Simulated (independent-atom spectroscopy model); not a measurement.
# X-ray reflectivity of CoSi₂ / PbS / WSe₂ / GaN

Simulated: specular X-ray reflectivity by Parratt recursion with Névot-Croce roughness and Henke factors; no beam divergence or background; θ is the grazing angle of incidence, not 2θ. Photon energy 17479.3 eV; layers from the top.

```
layer  density (g/cm³)  thickness (nm)  roughness of its top (nm)
CoSi₂             4.87            16.9                        0.7
  PbS             7.45            1.83                       0.61
 WSe₂             7.94            36.4                       0.18
  GaN             6.15       substrate                       0.95
```

| θ (°) | log₁₀ R |
| --- | --- |
| 0.06 | -0.01 |
| 0.07 | -0.01 |
| 0.08 | -0.01 |
| 0.09 | -0.01 |
| 0.1 | -0.02 |
| 0.11 | -0.02 |
| 0.12 | -0.03 |
| 0.13 | -0.04 |
| 0.14 | -0.06 |
| 0.15 | -0.12 |
| 0.16 | -0.56 |
| 0.17 | -0.90 |
| 0.18 | -0.79 |
| 0.19 | -0.88 |
| 0.2 | -1.25 |
| 0.21 | -1.48 |
| 0.22 | -2.14 |
| 0.23 | -2.33 |
| 0.24 | -2.32 |
| 0.25 | -2.17 |
| 0.26 | -1.93 |
| 0.27 | -2.05 |
| 0.28 | -2.16 |
| 0.29 | -2.15 |
| 0.3 | -2.41 |
| 0.31 | -2.78 |
| 0.32 | -2.78 |
| 0.33 | -2.99 |
| 0.34 | -3.15 |
| 0.35 | -2.86 |
| 0.36 | -2.86 |
| 0.37 | -3.00 |
| 0.38 | -2.91 |
| 0.39 | -2.92 |
| 0.4 | -3.15 |
| 0.41 | -3.30 |
| 0.42 | -3.27 |
| 0.43 | -3.46 |
| 0.44 | -3.70 |
| 0.45 | -3.57 |
| 0.46 | -3.58 |
| 0.47 | -3.77 |
| 0.48 | -3.71 |
| 0.49 | -3.63 |
| 0.5 | -3.76 |
| 0.51 | -3.86 |
| 0.52 | -3.77 |
| 0.53 | -3.82 |
| 0.54 | -4.02 |
| 0.55 | -4.08 |
| 0.56 | -4.09 |
| 0.57 | -4.30 |
| 0.58 | -4.54 |
| 0.59 | -4.45 |
| 0.6 | -4.45 |
| 0.61 | -4.53 |
| 0.62 | -4.39 |
| 0.63 | -4.28 |
| 0.64 | -4.34 |
| 0.65 | -4.43 |

The reflectivity stays below one half from 0.16° on. Away from its ends the grid shows 10 minima deeper than 0.02 in log₁₀ R, and log₁₀ R is -4.4 at 0.65°. Above the critical angle this step would barely resolve the fastest fringes.
